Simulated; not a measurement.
The slice is one period of a {110} plane through atoms; its size isn't given.

Calculation: LDA (plane waves to 420 eV, PAW, scalar-relativistic). These are valence fields of a PAW run, semicore shells included where kept as valence: close to a nucleus they are smooth pseudo fields.

```
|7777776633110000001133667777|
|7777665522110000001122556677|
|6666553311000000000011335566|
|4433221111111111111111112233|
|1111111111112222221111111111|
|0000111122334444443322111100|
|0000112233556677665533221100|
|0000113355778899887755331100|
|0011113366889999998866331111|
|0011114477999999999977441111|
|0011113366889999998866331111|
|0000113355778899887755331100|
|0000112233556677665533221100|
|0000111122334444443322111100|
|1111111111112222221111111111|
|4433221111111111111111112233|
|6666553311000000000011335566|
|7777665522110000001122556677|
|7777776633110000001133667777|
|6677776633110000001133667777|
```
Scale: ten equal steps from -0.76 (start of '0') to 1.01 (end of '9'), in the order '0123456789'. Values: log₁₀ of the valence density in e/Å³. The map has 14 points along u (two characters each, u = 0 at the left) and 20 along v (v = 0 in the bottom row). The scale is logarithmic, as a density can span decades between atoms and voids.

```
|xxxx@@@@--    ..    --@@@@xx|
|xx@@@@##::  ..::..  ::##@@@@|
|@@@@##--    ::--::    --##@@|
|++==::    ::------::    ::==|
|      ..::::::::::::::..    |
|....::::::----------::::::..|
|----::::--**######**--::::--|
|==--..::++%%%%xx%%%%++::..--|
|==--....++##xxxxxx##++....--|
|==::  ..++xxxxxxxxxx++..  ::|
|==--....++##xxxxxx##++....--|
|==--..::++%%%%xx%%%%++::..--|
|----::::--**######**--::::--|
|....::::::----------::::::..|
|      ..::::::::::::::..    |
|++==::    ::------::    ::==|
|@@@@##--    ::--::    --##@@|
|xx@@@@##::  ..::..  ::##@@@@|
|xxxx@@@@--    ..    --@@@@xx|
|xxxxxx@@==          ==@@xxxx|
```
Scale: ten equal steps from 0.12 (start of ' ') to 0.80 (end of '@'), in the order ' .:-=+*#%@'. Values: electron localisation function (ELF). The map has 14 points along u (two characters each, u = 0 at the left) and 20 along v (v = 0 in the bottom row). Points within 0.5 Å of a nucleus are blanked (x), as the pseudised field means little there.

### Question
Which relaxed crystal do these maps come from?
A. MgRh (CsCl type)
B. TiAl (CsCl type)
C. ZrRu (CsCl type)

### Answer
C, ZrRu (CsCl type). Atoms on the slice: Zr at (0.00, 0.00); Ru at (0.50, 0.50)

All were relaxed with their symmetry unable to fall. MgRh is run without spin polarisation. This structure of TiAl comes from the Materials Project and wasn't matched to a measured cell, so whether it has been observed is unchecked; the measured ambient cells at hand have space group No. 123. TiAl is run without spin polarisation. ZrRu is run without spin polarisation.
